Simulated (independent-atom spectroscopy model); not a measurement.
CdTe: microprobe k-ratios

Material: CdTe, density 5.85 g/cm³ (nominal value). k-ratios are calculated against notional pure-element standards by Monte Carlo with 8000 tracks; absorption is included, secondary fluorescence is not, and H to Be give no line.

Beam 20 keV at normal incidence, take-off angle 52.5°.

```tsv
line	mass share (%)	k-ratio	k / mass fraction	escaping fraction	mean depth (nm)
Cd Lα	46.8	0.472	1.01	0.83	470
Te Lα	53.2	0.452	0.85	0.77	450
```

Run: 0.88 s of CPU time on 1 thread of Intel(R) Xeon(R) Processor @ 2.60GHz (shared host), peak memory 0.87 GiB. The time includes the standards where they had not yet been cached.
